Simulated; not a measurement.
A run. Input:

Input:
```yaml
crystal:
  lattice:
    - [0.0, 2.2972817576, 2.2972817576]
    - [2.2972817576, 0.0, 2.2972817576]
    - [2.2972817576, 2.2972817576, 0.0]
  atoms:
    - { symbol: N, position: [0.0, 0.0, 0.0] }
    - { symbol: Zr, position: [0.5, 0.5, 0.5] }
kpoints:
  mp_grid: { grid: [15, 15, 15] }
basis: { xc_grid: 2 }
hamiltonian:
  xc: pbe
  pseudopotentials: { kind: paw }
scf:
  occupations: { method: gaussian, width: 0.05 }
relax:
  f_tol: 0.01
  max_steps: 60
  cell: { stress_tol: 0.015 }
output: { eigenvalues: true }
```

Output (shortened):

```
Pseudopotential: N, paw, valence charge 5
Pseudopotential: Zr, paw, valence charge 12
Functional definition: PBE
Crystal: 2 atoms, lattice volume = 24.248 Å³
Basis set: ecut = 420 eV, 459 PW (Γ), exchange–correlation on 48×48×48 points (8 copies of the dense FFT grid, shifted against one another)
Bands: 13, of which v1, the nominal top of the filled ones, is band 9 counted from 1 (8 counted from 0)
Symmetry: 48 space group operations
Space group: Fm-3m (ITA 225), of the structure as read, at distance tolerance 2.9e-5 Å
k-points: 120 of 3375
SCF iter   1: F=—  HF=-4571.311052 eV  |F-HF|=—  |Δ(HF+E_count)|=         —  Δρ=1.26e-3  dr2=4.37e-4  ethr=1.77e-3  ⟨swp⟩=5.0  Hψ=7698  notcnv=0
preconditioner: auto → none
SCF iter   2: F=—  HF=-4571.310800 eV  |F-HF|=—  |Δ(HF+E_count)|=   2.53e-4  Δρ=7.90e-4  dr2=1.87e-4  ethr=2.57e-6  ⟨swp⟩=2.3  Hψ=3370  notcnv=0
SCF iter   3: F=—  HF=-4571.310797 eV  |F-HF|=—  |Δ(HF+E_count)|=   3.02e-6  Δρ=2.40e-4  dr2=1.24e-5  ethr=1.10e-6  ⟨swp⟩=2.2  Hψ=1921  notcnv=0
SCF iter   4: F=—  HF=-4571.310788 eV  |F-HF|=—  |Δ(HF+E_count)|=   8.95e-6  Δρ=5.67e-5  dr2=5.47e-7  ethr=7.32e-8  ⟨swp⟩=2.0  Hψ=2494  notcnv=0
iter 5 did not close the SCF: its close was put off for the readings that it lacked (scf_convergence_deferred on its scf_iter line)
SCF iter   5: F=-4571.310788 eV  HF=-4571.310788 eV  |F-HF|=9.39e-9  |Δ(HF+E_count)|=   6.04e-8  Δρ=9.86e-6  dr2=1.35e-8  ethr=3.22e-9  ⟨swp⟩=2.0  Hψ=2538  notcnv=0
SCF iter   6: F=-4571.310788 eV  HF=-4571.310788 eV  |F-HF|=6.80e-10  |Δ(HF+E_count)|=   1.72e-8  Δρ=2.63e-6  dr2=1.05e-9  ethr=7.91e-11  ⟨swp⟩=3.2  Hψ=5395  notcnv=0
SCF 1 converged in 6 iterations: F = -4571.310788 eV  dr2 = 1.05e-9
relax step   1: F+E_penalty+E_count = -4571.31078769 eV  Δ(F+E_penalty+E_count) = +0.000e0 eV  max|allowed force component| = 0.0 eV/Å  Δτ_max = 0.0000 Å  P = +0.006 GPa  Ω = 24.248 Å³  (6 SCF iters, dr2 threshold 1.00e-7 eV, accepted)
Crystal: 2 atoms, lattice volume = 24.248 Å³
iter 1 solved again at ethr=3.02e-8 eV; its pass at ethr=3.10e-3 eV (dr2=5.13e-6 eV) is discarded
SCF iter   1: F=—  HF=-4571.310791 eV  |F-HF|=—  |Δ(HF+E_count)|=         —  Δρ=2.94e-6  dr2=1.24e-9  ethr=3.02e-8  ⟨swp⟩=3.3  Hψ=12468  notcnv=0
preconditioner: auto → none
SCF iter   2: F=—  HF=-4571.310788 eV  |F-HF|=—  |Δ(HF+E_count)|=   2.99e-6  Δρ=6.13e-7  dr2=4.27e-11  ethr=7.29e-12  ⟨swp⟩=2.5  Hψ=2784  notcnv=0
SCF iter   3: F=—  HF=-4571.310788 eV  |F-HF|=—  |Δ(HF+E_count)|=  5.46e-12  Δρ=1.43e-7  dr2=2.28e-12  ethr=1.00e-12  ⟨swp⟩=1.0  Hψ=1569  notcnv=0
iter 4 did not close the SCF: its close was put off for the readings that it lacked (scf_convergence_deferred on its scf_iter line)
SCF iter   4: F=-4571.310788 eV  HF=-4571.310788 eV  |F-HF|=9.09e-13  |Δ(HF+E_count)|=  9.09e-13  Δρ=1.95e-8  dr2=3.58e-14  ethr=1.00e-12  ⟨swp⟩=1.0  Hψ=1560  notcnv=0
iter 5 did not close the SCF: its close was put off for the readings that it lacked (scf_convergence_deferred on its scf_iter line)
SCF iter   5: F=-4571.310788 eV  HF=-4571.310788 eV  |F-HF|=9.09e-13  |Δ(HF+E_count)|=    0.00e0  Δρ=4.44e-9  dr2=2.34e-15  ethr=1.00e-12  ⟨swp⟩=1.0  Hψ=1560  notcnv=0
iter 6 did not close the SCF: its close was put off for the readings that it lacked (scf_convergence_deferred on its scf_iter line)
SCF iter   6: F=-4571.310788 eV  HF=-4571.310788 eV  |F-HF|=0.00e0  |Δ(HF+E_count)|=  9.09e-13  Δρ=1.07e-9  dr2=1.19e-16  ethr=1.00e-12  ⟨swp⟩=1.0  Hψ=1560  notcnv=0
iter 7 did not close the SCF: its close was put off for the readings that it lacked (scf_convergence_deferred on its scf_iter line)
SCF iter   7: F=-4571.310788 eV  HF=-4571.310788 eV  |F-HF|=1.82e-12  |Δ(HF+E_count)|=  9.09e-13  Δρ=1.49e-10  dr2=2.70e-18  ethr=1.00e-12  ⟨swp⟩=1.0  Hψ=1560  notcnv=0
SCF iter   8: F=-4571.310788 eV  HF=-4571.310788 eV  |F-HF|=0.00e0  |Δ(HF+E_count)|=  9.09e-13  Δρ=3.87e-11  dr2=2.22e-19  ethr=1.00e-12  ⟨swp⟩=1.9  Hψ=3814  notcnv=0
SCF 2 converged in 8 iterations: F = -4571.310788 eV  dr2 = 2.22e-19
relax step   2: F+E_penalty+E_count = -4571.31078769 eV  Δ(F+E_penalty+E_count) = -2.674e-10 eV  max|allowed force component| = 0.0 eV/Å  Δτ_max = 0.0000 Å  P = +0.006 GPa  Ω = 24.248 Å³  stress off target by 5.82e-3 GPa  SCF on the basis re-selected at this …
basis re-selected at this cell: Δ(F+E_penalty+E_count) = -2.674e-10 eV, ΔP = +0.000 GPa vs the last step
the relaxation is at rest under the 48 symmetry operations that the run kept from its start: a minimum is not shown …
SCF converged after 8 iterations
Stability not checked: this state was not tested for a lower state beside it, because too few of the mixer's solves of this state at the end of the SCF gave a …
Free energy (F): -4571.310788 eV
Harris-Foulkes:  -4571.310788 eV  (|F-HF|=0.00e0)
Internal energy: -4571.309942 eV  (E = F + TS)
E sigma→0 (E₀):  -4571.310365 eV
Entropy (-TS):   -0.000846 eV (-0.423 meV/atom)
Fermi energy:    17.582492 eV
--- Per-component energies (eV) ---
  E_band       = -27.950057
  E_kinetic    = 467.148255
  E_local      = -626.461797  (includes V_loc(G=0)·N_el)
  E_nonlocal   = 123.143617
  E_hartree    = 188.548562
  E_xc         = -224.169394
  E_vxc        = -270.614266  (∫ρ·V_xc dr)
  E_paw        = -3080.401069  (= ΣΔE_a)
  E_vpaw       = -98.263107  (= ΣTr[D̂ρ^β])
  E_aug_tail   = 0.000118  (compensation charges beyond the density's cutoff)
  E_ewald      = -1419.118233
  E_smearing   = -0.000846  (= −TS)
  E_closure    =  0.000000  (closes the sum)
  Σ components = -4571.310788   (vs F -4571.310788, Δ=0.00e0)
  [band-id]    e_kinetic+e_local+e_nonlocal+2·e_hartree+e_vxc+e_vpaw+e_augmentation_tail = -27.950057   (vs E_band -27.950057, Δ=-3.77e-9)
--- Forces (eV/Å), atoms counted from 1 ---
  atom   1  N      0.00000000     0.00000000     0.00000000
  atom   2  Zr     0.00000000     0.00000000     0.00000000
  max |Σ_I F_I| component: 0.0 eV/Å
--- Stress (GPa, compression-positive) ---
        0.005816       0.000000       0.000000
        0.000000       0.005816       0.000000
        0.000000       0.000000       0.005816
  P = ⅓ Tr σ = 0.0058 GPa (0.058 kbar)
--- Band table (eV; the first three rows and the last of 120) ---
  k-point 0: bands = ["-32.0401", "-9.6686", "-9.6686", "-9.6686", "1.3085", "14.9149", "14.9149", "14.9149", "17.1671", "17.1671", "17.1671", "19.1329", "19.1329"]
  k-point 1: bands = ["-32.0342", "-9.7235", "-9.6727", "-9.6727", "1.3981", "14.5250", "14.6508", "14.6508", "17.3035", "17.3035", "17.3035", "19.4634", "19.4634"]
  k-point 2: bands = ["-32.0176", "-9.8750", "-9.6840", "-9.6840", "1.6512", "13.6639", "14.0701", "14.0701", "17.5569", "17.6522", "17.6522", "20.2938", "20.2938"]
  k-point 119: bands = ["-31.8586", "-10.3248", "-10.2947", "-10.0539", "2.4469", "12.1004", "12.8163", "12.8321", "18.2581", "18.9294", "22.0070", "22.1772", "23.4666"]
--- Relaxed structure (1 steps of the walk, 1 accepted, 1 SCFs on fresh bases) ---
  F+E_penalty+E_count = -4571.31078769 eV   max|allowed force component| = 0.0 eV/Å   (the final SCF, on the basis selected at the relaxed cell)
  cell:  # Å, volume = 24.2478 Å³
    - [0.0, 2.2972817576, 2.2972817576]
    - [2.2972817576, 0.0, 2.2972817576]
    - [2.2972817576, 2.2972817576, 0.0]
  atoms:
    - { symbol: N, position: [0.0, 0.0, 0.0] }
    - { symbol: Zr, position: [0.5, 0.5, 0.5] }
```

Cost: about 4 core-seconds (a rough figure) on shared cores.

The cell was relaxed with PBE under the symmetry of its start. No spin polarisation was allowed. Scalar-relativistic: spin–orbit coupling is off unless named, which matters more the heavier the elements.

Potentials: the later of the program's two PAW sets.

The program is a plane-wave DFT code.
